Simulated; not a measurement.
Level of theory: DFT PBE, scalar-relativistic, plane waves, PAW. Cutoff 420 eV, Γ-centred meshes of about 0.25 Å⁻¹ or finer for metals and 0.3 Å⁻¹ for insulators (2π included), Gaussian smearing. Collinear spin where magnetic atoms keep a moment.

A search for Zr₄VSe relaxed 22 candidates briefly (structure types from databases with the species swapped, cells proposed by chemical analogy and random cells on Wyckoff sites, of up to 12 atoms) and refined the best few, then tested the leader with random kicks, phonons and opposed magnetic orders.

The zero of energy is the elements' standard structures at the same level; no fitted shifts are applied.

Problem. What did the search find?

Solution. Space group P4/mcc (No. 124), tetragonal, a = 6.417 Å, c = 6.035 Å. Zr is surrounded by 2 V at 2.79 Å, 2 Se at 2.86 Å, 1 Zr at 3.03 Å, 6 Zr at 3.32–3.44 Å and 4 Zr at 3.66–3.74 Å; around V lie 8 Zr at 2.79 Å and 2 V at 3.02 Å; Se is surrounded by 8 Zr at 2.86 Å and 2 Se at 3.02 Å. It came from a cell proposed by chemical analogy (P4/mcc). The next of the refined candidates lies 96 meV/atom higher. Its energy over the elements is −0.35 eV/atom, and it has no gap on the mesh, with no moments. Its phonons show no imaginary mode at Γ, the only point computed. With its atoms moved at random it came back.

Space group P4/mcc (No. 124). a = 6.417 Å, b = 6.417 Å, c = 6.035 Å, α = 90.00°, β = 90.00°, γ = 90.00°
```tsv
atom	site	symmetry	x	y	z
Zr	8m	m..	0.1618	0.6719	0.0000
V	2a	422	0.0000	0.0000	0.7500
Se	2c	422	0.5000	0.5000	0.7500
```

It is the lowest that this search found, not a proven ground state; larger cells weren't tried, and a mixture of other phases may lie lower. No Hubbard U is applied to the 3d shell of V. The reference form of Se is held partly by dispersion forces, which this level lacks. The runs of the search kept here took about 200 CPU minutes on Intel(R) Xeon(R) 6975P-C (Granite Rapids), a shared host. Some structure types and database cells were kept out of the candidates from the start, so a known form may be missing.
